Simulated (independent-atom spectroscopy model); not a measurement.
## Angle-resolved photoemission from 1 nm ZrO₂ on MgO

Calculated: angle-resolved photoelectron peak ratio of a uniform film on a substrate, with effective attenuation lengths from TPP-2M inelastic mean free paths (nominal band gaps) corrected for elastic scattering by the single-scattering albedo, Dirac-Hartree-Slater cross sections, magic-angle geometry in the dipole approximation. Angles are from the surface normal. Film ZrO₂ (5.36 g/cm³) on MgO (3.58 g/cm³), photon energy 1253.6 eV, peaks Zr 3p3/2 (film) and Mg 2s (substrate).

Attenuation lengths: 1.56 nm for the film peak in the film, 1.90 nm for the substrate peak in the film and 2.41 nm in the substrate.

The ratio is R = R∞·[1 − exp(−d/(L_f cos θ))]/exp(−d/(L_s cos θ)), with L_f and L_s the first two lengths and R∞ = 2.657 the ratio of the bulk signals, which holds the third.

```tsv
emission angle (°)	film/substrate ratio
0	2.13
10	2.17
20	2.30
30	2.55
40	3.00
45	3.34
50	3.81
55	4.48
```
